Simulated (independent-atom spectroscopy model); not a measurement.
**Neutron scattering length density of SrNbO₃**

Material: SrNbO₃, density 5.686 g/cm³ (from a DFT-relaxed cell). Computed from tabulated neutron scattering lengths and cross sections; absorption goes as the wavelength, and magnetic scattering is left out.

Wavelength 0.5 Å.

- Scattering length density: 4.72 × 10⁻⁶ Å⁻²
- Critical q: 0.0154 Å⁻¹
- Absorption coefficient: 0.0101 cm⁻¹
- Incoherent coefficient: 0.000935 cm⁻¹
- N × coherent cross section (no crystal structure): 0.377 cm⁻¹
- 1/e length, absorption and incoherent: 904 mm
- X-ray scattering length density at Cu Kα (rₑNΣf₁, Henke): 43.4 × 10⁻⁶ Å⁻²
